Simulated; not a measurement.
Total density of states per atom from PBEsol in a plane-wave PAW code, in 0.25 eV bins, energy from the valence-band maximum:

(E (eV), states/eV/atom): (-6.45, 0.00); (-6.20, 0.67); (-5.95, 1.11); (-5.70, 1.50); (-5.45, 2.56); (-5.20, 2.02); (-4.95, 2.47); (-4.70, 2.52); (-4.45, 0.11); (-4.20, 0.15); (-3.95, 0.17); (-3.70, 0.22); (-3.45, 0.27); (-3.20, 0.35); (-2.95, 0.47); (-2.70, 0.36); (-2.45, 0.30); (-2.20, 0.27); (-1.95, 0.66); (-1.70, 1.90); (-1.45, 4.39); (-1.20, 3.18); (-0.95, 0.48); (-0.70, 0.36); (-0.45, 0.33); (-0.20, 0.33); (0.05, 0.05); (0.30, 0.00); (0.55, 0.00); (0.80, 0.00); (1.05, 0.00); (1.30, 0.00); (1.55, 0.00); (1.80, 0.00); (2.05, 0.00); (2.30, 0.00); (2.55, 0.00); (2.80, 0.00); (3.05, 0.00); (3.30, 0.00); (3.55, 0.02); (3.80, 0.03); (4.05, 0.04); (4.30, 0.05); (4.55, 0.06); (4.80, 0.08); (5.05, 0.09); (5.30, 0.12); (5.55, 0.17); (5.80, 0.23); (6.05, 0.25); (6.30, 0.27); (6.55, 0.15); (6.80, 0.06); (7.05, 0.01); (7.30, 0.05); (7.55, 0.17); (7.80, 0.38); (8.05, 0.71)

Question: Which of these materials gives this?
A) CsCdF3, cubic perovskite
B) Ni2H, P-3m1 (Ni on 2d, H on 1a)
C) Be2C, fluorite or antifluorite type
D) CdSiP2, chalcopyrite

Answer: A, CsCdF3, cubic perovskite. Top 1 eV of the valence band: F 2p 77 %, Cd 4d 21 %. Bottom 1 eV of the conduction band: Cd 5s 47 %, Cs 6s 27 %, F 2s 13 %, F 2p 7 %. Projections are on Löwdin-orthogonalised atomic valence shells; empty p or d shells of many metals are not among them.

Space group Pm-3m (cubic perovskite). The first step of the workflow began from a Materials Project structure, measured or hypothetical; the Crystallography Open Database copy checked does not list it. Its standing as an ambient phase is unchecked. The cell was relaxed with PBEsol under the symmetry of its start; whether a distortion lowers the energy is not shown. Scalar-relativistic: spin–orbit coupling is off unless named, which matters more the heavier the elements.

Potentials: the later of the program's two PAW sets.
